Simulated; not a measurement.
TaAl:
```xyz
2
Lattice="2.8071 0.0000 0.0000 0.0000 2.8071 0.0000 0.0000 0.0000 4.1554" Properties=species:S:1:pos:R:3 pbc="T T T"
Ta     0.0000     0.0000     0.0000
Al     1.4036     1.4036     2.0777
```

Relaxed with PBEsol. Special points in fractions of this cell's reciprocal vectors: Γ (0.000, 0.000, 0.000); X (0.000, 0.500, 0.000); M (0.500, 0.500, 0.000); Z (0.000, 0.000, 0.500); R (0.000, 0.500, 0.500); A (0.500, 0.500, 0.500).

Problem. List the band energies nearest the Fermi level at these points for DFT-PBEsol with spin–orbit coupling with PAW potentials.

Solution. In eV from the Fermi level; about four levels below and three above (degenerate sets whole), none deeper than 8.9 eV; points with the same levels are listed once.

```json
[
 {"k": "Γ", "below": "-2.56 -2.56 -0.87 -0.87", "above": "2.75 2.75 3.04 3.04"},
 {"k": "X", "below": "-3.34 -3.34 -1.70 -1.70", "above": "1.77 1.77 3.80 3.80"},
 {"k": "M", "below": "-0.88 -0.88 -0.51 -0.51", "above": "4.79 4.79 5.37 5.37"},
 {"k": "Z", "below": "-2.39 -2.39 -0.35 -0.35", "above": "2.10 2.10 2.30 2.30"},
 {"k": "R", "below": "-3.16 -3.16 -1.19 -1.19", "above": "0.84 0.84 1.86 1.86"},
 {"k": "A", "below": "-3.54 -3.54 -3.45 -3.45", "above": "1.04 1.04 2.26 2.26"}
]
```

Space group P4/mmm (L1₀ or tetragonal B2). The start of the workflow was typed in or built on a structure type; neither database checked (COD, Materials Project) lists it. Whether it is the stable phase at ambient conditions was not checked. The PBEsol relaxation kept the symmetry of its start; of distortions, only those at the zone centre were tested. No spin polarisation was allowed.

Potentials: the earlier of the program's two PAW sets. The files were generated under PBE; for other functionals the program regenerates the frozen cores, and for LDA and PBEsol the local potential too.
